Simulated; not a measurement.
Relaxed ZrSe$_{2}$ (CdI2 type):

```yaml
crystal:
  lattice:
    - [3.73508, 0.00000, 0.00000]
    - [-1.86754, 3.23468, 0.00000]
    - [0.00000, 0.00000, 6.03154]
  atoms:
    - { symbol: Zr, position: [0.00000, 0.00000, 0.00000] }
    - { symbol: Se, position: [0.33333, 0.66667, 0.26507] }
    - { symbol: Se, position: [0.66667, 0.33333, 0.73493] }
```

All values below come from PBE-D3(BJ) (plane waves to 420 eV, PAW, scalar-relativistic). k mesh 12×12×6 (Γ-centred), Fermi-Dirac smearing 0.05 eV. With partly filled bands, energies and forces of such displacements shift with the k mesh and the smearing. At this level the bands of ZrSe2 touch or barely overlap; measurements give the solid a gap. ZrSe2 is run without spin polarisation. ZrSe2 was relaxed with its symmetry unable to fall.

One atom of the cell was then moved (with its periodic images), all else fixed, and the forces (eV/Å) came out as:

```
atom     Fx     Fy      Fz
----  -----  -----  ------
Zr1   0.000  0.000   4.621
Se2   0.000  0.000   1.547
Se3   0.000  0.000  -6.168
```

Question: Which atom was moved, and by which vector (Å)?

Answer: Se3, by (0.00, 0.00, 0.65), 0.65 Å in all.

(A displaced cell: forces are minus the slopes of the energy, force constants its curvatures, and phonons follow from these.)
